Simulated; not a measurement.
## How far is this CoSi₄Ni₃ from the hull?

All numbers below come from an electronic-structure code, DFT PBE, scalar-relativistic, plane waves, PAW. Settings: cutoff 420 eV, Γ-centred meshes spaced at most about 0.3 Å⁻¹, and about 0.25 Å⁻¹ or finer for metals (2π included), Gaussian smearing. No spin polarisation.

The zero of energy is the elements' standard structures at the same level; no fitted shifts are applied.

These are static total energies at zero pressure.

The competitors are the elements and 16 reference phases of this chemical system (from databases or known types, among them Co2Si, Co3Si, CoSi, CoSi2, CoSi3, CoSi4Ni, CoSiNi, Si2Ni), relaxed at the same level; some compounds that the Crystallography Open Database lists (Si12Ni31) aren't among them, so the margin is a lower bound.

The candidate was reached from: Ni/Co ordered on a cell of SiNi.

```xyz
8
Lattice="3.1802 1.8361 2.5763 -3.1802 1.8361 2.5763 0.0000 -3.6722 2.5763" Properties=species:S:1:pos:R:3 pbc="T T T"
Co    0.0000    0.0000    6.5767
Si   -0.9875   -1.2674    4.7666
Si   -0.6038    1.4889    4.7666
Si    0.0000    0.0000    1.1686
Si    1.5913   -0.2216    4.7666
Ni    0.9424    1.2758    2.9568
Ni    0.6336   -1.4541    2.9568
Ni   -1.5761    0.1783    2.9568
```

Question: Where does it stand against these competitors?

Answer: Not stable. Its formation energy is -0.465 eV/atom. The lowest competing mixture at this composition is this:

```tsv
phase	space group	source	share of atoms	ΔE_f (eV/atom)
CoSi	P2_13 (No. 198)	Materials Project	0.2500	-0.606
SiNi	Pnma (No. 62)	COD	0.7500	-0.505
```

The mixture lies at -0.530 eV/atom, and the candidate lies at least 65 meV/atom above it. The candidate matches no cell in the subsets of the Crystallography Open Database and the Materials Project at hand. Whether it is a true minimum wasn't tested by phonons.
